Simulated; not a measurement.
input.yaml:

```yaml
crystal:
  lattice:
    - [4.2004673749, 0.0, 0.0]
    - [0.0, 4.2004673749, 0.0]
    - [0.0, 0.0, 4.2004673749]
  atoms:
    - { symbol: Ra, position: [0.0, 0.0, 0.0] }
    - { symbol: Ir, position: [0.5, 0.5, 0.5] }
basis:
  ecutwfc: 600
  ecutrho_ratio: 5
kpoints:
  mp_grid: { grid: [8, 8, 8] }
hamiltonian:
  xc: pbe
scf:
  occupations: { method: gaussian, width: 0.05 }
output:
  forces: true
  stress: true
  eigenvalues: true
```

The structure was built from a prototype; whether the compound forms in it isn't claimed.

**Question.** Predict the main results.

**Answer.** Pressure -6.5 GPa, gap on the mesh zero (metallic) (PBE, scalar-relativistic).

Output, machine lines left out:

```
Pseudopotentials: kind: paw
Pseudopotential: Ra, paw, valence charge 20, recommended cutoff 540 eV (normal), Ra.paw
Pseudopotential: Ir, paw, valence charge 17, recommended cutoff 420 eV (normal), Ir.paw
Crystal: 2 atoms, lattice volume = 74.113 Å³
Basis set: ecut = 600 eV, 2517 PW (Γ), exchange–correlation on 80×80×80 points (8 copies of the dense FFT grid, shifted against one another)
Bands: 23, of which v1, the nominal top of the filled ones, is band 19 counted from 1 (18 counted from 0)
Symmetry: 48 space group operations
Space group: Pm-3m (ITA 221), of the structure as read, at distance tolerance 4.2e-5 Å
k-points: 35 of 512
Initial density: superposition of atomic densities (chi_scale 0.1, normalization cell, long waves kept (reshape's long-wave potential 0.00 eV rms))
Initial wavefunctions: pseudopotential atomic-orbital guess
Functional: x = pbe(κ = 0.804, μ = 0.21951), c = pbe(β = 0.06672)
```

SCF trace (energy estimate counted from the last row):
| iteration | ΔE (eV) | density residual (eV) |
| --- | --- | --- |
| 1 | -3.209 | 2.56e1 |
| 2 | -0.763 | 4.79e0 |
| 3 | -0.073 | 2.66e-1 |
| 4 | -4.1e-04 | 1.87e-2 |
| 5 | 6.3e-05 | 2.59e-3 |
| 6 | -9.0e-06 | 2.08e-4 |
| 7 | -9.0e-06 | 2.97e-5 |
| 8 | 0.000 | 1.58e-6 |
| 9 | 0.000 | 4.76e-8 |

```
SCF 1 converged in 9 iterations: F = -27291.808016 eV  dr2 = 4.76e-8
SCF converged after 9 iterations
Free energy (F): -27291.808016 eV
E sigma→0 (E₀):  -27291.803990 eV
Entropy (-TS):   -0.008052 eV (-4.026 meV/atom)
Fermi energy:    10.207905 eV
--- Per-component energies (eV) ---
  E_band       = -842.491312
  E_kinetic    = 944.854745
  E_local      = -4791.344427  (includes V_loc(G=0)·N_el)
  E_nonlocal   = 561.808425
  E_hartree    = 1793.459622
  E_xc         = -862.279793
  E_vxc        = -489.181967  (∫ρ·V_xc dr)
  E_paw        = -20652.799287  (= ΣΔE_a)
  E_vpaw       = -655.539750  (= ΣTr[D̂ρ^β])
  E_aug_tail   = 0.000209  (compensation charges beyond the density's cutoff)
  E_ewald      = -4285.499457
  E_smearing   = -0.008052  (= −TS)
--- Forces (eV/Å), atoms counted from 1 ---
  atom   1  Ra     0.00000000     0.00000000     0.00000000
  atom   2  Ir     0.00000000     0.00000000     0.00000000
--- Stress (GPa, compression-positive) ---
       -6.543352       0.000000       0.000000
        0.000000      -6.543352       0.000000
        0.000000       0.000000      -6.543352
  P = ⅓ Tr σ = -6.5434 GPa (-65.434 kbar)
```

It took roughly 4 core-seconds on a shared host.

Spin–orbit coupling, which matters for such heavy elements, is left out.
